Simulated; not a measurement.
GaAs:
```xyz
2
Lattice="0.0000 2.8296 2.8296 2.8296 0.0000 2.8296 2.8296 2.8296 0.0000" Properties=species:S:1:pos:R:3 pbc="T T T"
Ga     0.0000     0.0000     0.0000
As     4.2444     4.2444     4.2444
```

Relaxed with PBEsol. Special points in fractions of this cell's reciprocal vectors: Γ (0.000, 0.000, 0.000); X (0.500, 0.000, 0.500); U (0.625, 0.250, 0.625); K (0.375, 0.375, 0.750); L (0.500, 0.500, 0.500); W (0.500, 0.250, 0.750).

List the band energies nearest the valence-band maximum at these points for DFT-PBEsol with spin–orbit coupling with PAW potentials.

In eV from the valence-band maximum; about four levels below and three above (degenerate sets whole), none deeper than 8.9 eV; points with the same levels are listed once.

```
k                    below                above
-  -----------------------  -------------------
Γ      0.00 0.00 0.00 0.00  0.31 0.31 3.46 3.46
X  -2.84 -2.84 -2.75 -2.75  1.25 1.25 1.47 1.47
U  -4.03 -3.97 -2.37 -2.37       1.76 1.77 4.42
L  -1.36 -1.36 -1.15 -1.15  0.81 0.81 4.44 4.44
W  -3.73 -3.61 -3.49 -3.45       4.35 4.52 4.55
```

Space group F-43m (zinc blende). The cell was relaxed with PBEsol under the symmetry of its start.

Potentials: the earlier of the program's two PAW sets. The files were generated under PBE; for other functionals the program regenerates the frozen cores, and for LDA and PBEsol the local potential too.
